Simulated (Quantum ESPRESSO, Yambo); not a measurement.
## Quasiparticle gap of AlAs at -1 % isotropic strain

```
AlAs
1.0
    3.96434     0.00000     0.00000
   -1.98217     3.43322     0.00000
    0.00000     0.00000     6.51080
Al As
2 2
Direct
  0.33333   0.66667   0.00071
  0.66667   0.33333   0.50071
  0.33333   0.66667   0.37529
  0.66667   0.33333   0.87529
```

The PBEsol cell relaxed from Materials Project entry mp-8881 was given an isotropic strain of -1 % on all lattice vectors, and the atoms were relaxed again.

Starting point: norm-conserving PBE (stringent potentials; Quantum ESPRESSO, 104 Ry, without SOC). G0W0 in Yambo: 3×3×2 Γ-centred k mesh, bands 9 to 404 and a 15 Ry block in the screening, 404 bands in G with the Bruneval-Gonze terminator, plasmon pole fitted at 27.2 eV.

```yaml
PBE gap along the band path: 1.73 eV
PBE gap between the mesh's edge points (Γ → Γ): 1.87 eV
G0W0 gap between the same points: 2.63 eV
estimate of the fundamental G0W0 gap (path gap plus the correction; the mesh misses a band edge): 2.49 eV
```

```tsv
k point	band	E PBE (eV)	E QP (eV)	shift (eV)	Z
Γ	VB	0.00	-0.71	-0.71	0.79
Γ	CB	1.87	1.92	0.05	0.80
A	VB	-0.56	-1.32	-0.77	0.78
A	CB	2.67	2.73	0.07	0.79
H	VB	-1.35	-2.13	-0.78	0.78
H	CB	2.76	2.76	0.01	0.80
```

Energies count from the PBE valence-band maximum.

Convergence of the G0W0 settings was not tested. The k mesh is coarse.

Spin-orbit splittings are left out.

This is not the ordinary phase of the substance; no match was found in the copy of COD used, and its stability was not checked.
